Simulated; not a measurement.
CeGa:
```
CELL_PARAMETERS angstrom
      2.23991    -5.63239     0.00000
      2.23991     5.63239     0.00000
      0.00000     0.00000     4.17699
ATOMIC_POSITIONS crystal
  Ce 0.85781 0.14219 0.75000
  Ce 0.14219 0.85781 0.25000
  Ga 0.56814 0.43186 0.75000
  Ga 0.43186 0.56814 0.25000
```
The run started spin-polarised and ended ferromagnetic.

Relaxed with r²SCAN. Special points in fractions of this cell's reciprocal vectors: Γ (0.000, 0.000, 0.000); Y (-0.500, 0.500, 0.000); C0 (-0.290, 0.710, 0.000); Σ0 (0.290, 0.290, 0.000); Z (0.000, 0.000, 0.500); A0 (0.290, 0.290, 0.500); E0 (-0.290, 0.710, 0.500); T (-0.500, 0.500, 0.500); S (0.000, 0.500, 0.000); R (0.000, 0.500, 0.500).

### Question
List the band energies nearest the Fermi level at these points for the unnamed program at the r²SCAN level (PAW).

### Answer
In eV from the Fermi level; about four levels below and three above (degenerate sets whole), none deeper than 8.9 eV; points with the same levels are listed once.

```
k                       below                above
----  -----------------------  -------------------
Γ ↑   -0.84 -0.34 -0.13 -0.12       0.44 0.51 0.63
Y ↑   -0.59 -0.55 -0.53 -0.28       0.30 0.30 0.69
C0 ↑  -1.11 -0.59 -0.34 -0.29       0.49 0.54 0.71
Z ↑   -1.01 -1.01 -0.44 -0.44  0.15 0.15 0.64 0.64
A0 ↑  -0.47 -0.47 -0.21 -0.21  0.19 0.19 0.63 0.63
T ↑   -0.43 -0.43 -0.28 -0.28  0.27 0.27 0.58 0.58
S ↑   -1.05 -0.80 -0.29 -0.22       0.58 0.62 0.70
R ↑   -0.72 -0.72 -0.19 -0.19  0.09 0.09 0.66 0.66
Γ ↓   -0.75 -0.59 -0.25 -0.01  1.09 1.33 1.44 1.45
Y ↓   -0.94 -0.50 -0.35 -0.07       0.25 1.06 1.35
C0 ↓  -2.34 -1.15 -1.11 -0.38       1.17 1.20 1.29
Z ↓   -1.43 -1.43 -0.96 -0.96  0.63 0.63 1.36 1.36
A0 ↓  -1.73 -1.73 -0.19 -0.19  1.02 1.02 1.31 1.31
T ↓   -1.88 -1.88 -0.45 -0.45  0.72 0.72 1.28 1.28
S ↓   -2.20 -1.33 -1.08 -0.48       1.06 1.32 1.37
R ↓   -1.42 -1.42 -0.45 -0.45  1.00 1.00 1.38 1.38
```

Space group Cmcm. The workflow started from a Materials Project entry (that database holds measured and hypothetical structures alike); the Crystallography Open Database copy checked does not list it. Whether it is the stable phase at ambient conditions was not checked. The cell was relaxed with r²SCAN under the symmetry of its start; its stability against distortions is not shown here. Spin order of the final state: ferromagnetic, the only order run, not a proven ground state. Caveat: open 4f shells can settle in a state that is not the lowest. Other orbital occupations within this spin state were not tried. No Hubbard U is applied. Spin–orbit coupling is left out wherever it is not named.

Potentials: the later of the program's two PAW sets.
